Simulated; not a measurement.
Here is the system:

InPd (CsCl type, Pm-3m), a = 3.2469 Å, b = 3.2469 Å, c = 3.2469 Å, α = 90.00°, β = 90.00°, γ = 90.00°.

This is the PBEsol-relaxed structure.

**Question.** All from the unnamed program at the PBEsol level (PAW), unless another level is named. Estimate the Debye temperature from the elastic constants.

**Answer.** 233 K.

**Question.** Predict the elastic constants (relaxed ions, GPa).

**Answer.** C11 = 158, C12 = 126, C44 = 56.7.

**Question.** Predict the highest zone-centre frequency.

**Answer.** 145 cm⁻¹.

The PBEsol relaxation kept the symmetry of its start. No spin polarisation was allowed. As this level gives no gap, shear constants depend on the k-mesh and smearing (Fermi–Dirac, 0.1 eV here). As this level gives no gap, phonon frequencies hold no LO–TO term and depend on the k-mesh and smearing (Fermi–Dirac, 0.1 eV here).

Potentials: the earlier of the program's two PAW sets. The files were generated under PBE; for other functionals the program regenerates the frozen cores, and for LDA and PBEsol the local potential too.
